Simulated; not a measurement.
# Zone-centre modes in CaZrN$_{2}$

These are results of DFT PBE, scalar-relativistic, plane waves, PAW, not measurements. Cutoff 420 eV, Γ-centred 12×12×12 k-points, Gaussian smearing of 0.05 eV. No spin polarisation.

The undisturbed cell (relaxed at this level; it needn't be the usual structure):

```yaml
crystal:
  lattice:
    - [1.65933, 0.95802, 5.61489]
    - [-1.65933, 0.95802, 5.61489]
    - [0.00000, -1.91603, 5.61489]
  atoms:
    - { symbol: Ca, position: [0.00000, 0.00000, 0.00000] }
    - { symbol: Zr, position: [0.50000, 0.50000, 0.50000] }
    - { symbol: N, position: [0.23830, 0.23830, 0.23830] }
    - { symbol: N, position: [0.76170, 0.76170, 0.76170] }
```

Harmonic modes by finite displacements of 0.02 Å, without the LO–TO term.

At this geometry, is the structure stable against these modes?

Yes: no mode is imaginary beyond 10 cm⁻¹, and only the three translations lie near zero.

List the wavenumbers in cm⁻¹.

0, 0, 0, 124, 124, 226, 226, 267, 386, 422, 422, 591.

Cost: 1 run of about 4 core-minutes, on Arm Neoverse V1 (shared hosts).